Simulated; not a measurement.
GdCd₂ in space group P6/mmm (No. 191; Gd on 1a, Cd on 2d), PBE (plane waves, PAW), all energies at zero smearing, with the estimated change up to a 700 eV cutoff added, with one set of potentials and settings (totals compare only within such a set). Cell of 3 atoms (1 Gd, 2 Cd): -25842.184 eV.

```json
[
 {"element": "Gd", "reference phase": "P6_3/mmc, 2 atoms in the cell, antiferromagnetic", "E (eV/atom)": "-9332.2281"},
 {"element": "Cd", "reference phase": "P6_3/mmc, 2 atoms in the cell", "E (eV/atom)": "-8254.4547"}
]
```

Formation energy per atom, worked out: (-25842.184 − 1×(-9332.2281) − 2×(-8254.4547))/3 = -0.349 eV/atom (-34 kJ per mol of atoms), at 0 K, without zero-point energy or fitted corrections.

The first step of the workflow began from a Materials Project structure, measured or hypothetical; the Crystallography Open Database copy checked does not list it. Whether it is the stable phase at ambient conditions was not checked. The cell was relaxed with PBE under the symmetry of its start; whether a distortion lowers the energy is not shown. Spin order of the final state: ferromagnetic, chosen from 4 collinear starts compared on coarse meshes (ties went to the first, and starts can fall back to one state), not a proven ground state. The 4f shell is in the valence, and the state reached may lie above the lowest one. No Hubbard U is applied. The references are the lowest solids computed at this level, not always the standard phases: the Gd reference is antiferromagnetic, whereas real hcp Gd orders ferromagnetically. Spin–orbit coupling is left out wherever it is not named.

Potentials: the later of the program's two PAW sets.
